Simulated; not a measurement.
MoS (CsCl type, Pm-3m) under volume change, DFT-PBEsol with PAW potentials, scaled uniformly.

| V (Å³/atom) | E − E(relaxed) (meV/atom) | P (GPa) |
|---|---|---|
| 11.926 | 95.4 | 28.37 |
| 12.319 | 39.8 | 17.23 |
| 12.713 | 9.4 | 7.87 |
| 13.106 | 0.0 | 0.00 |
| 13.499 | ___ | ___ |
| 13.892 | 31.7 | -12.20 |
| 14.285 | ___ | ___ |

Some entries are withheld; supply them.


- 13.499, E − E(relaxed) (meV/atom): 8.4
- 13.499, P (GPa): -6.62
- 14.285, E − E(relaxed) (meV/atom): 67.5
- 14.285, P (GPa): -16.88

What does a third-order Birch–Murnaghan fit give for V₀, B₀ and B′?

V₀ = 13.11 Å³/atom, B₀ = 240 GPa, B′ = 4.8.

The cell is a constructed one: a structure type filled with these elements; neither database checked (COD, Materials Project) lists it. Whether it is the stable phase at ambient conditions was not checked. The PBEsol relaxation kept the symmetry of its start; its stability against distortions is not shown here. No spin polarisation was allowed.

Potentials: the earlier of the program's two PAW sets. The files were generated under PBE; for other functionals the program regenerates the frozen cores, and for LDA and PBEsol the local potential too.
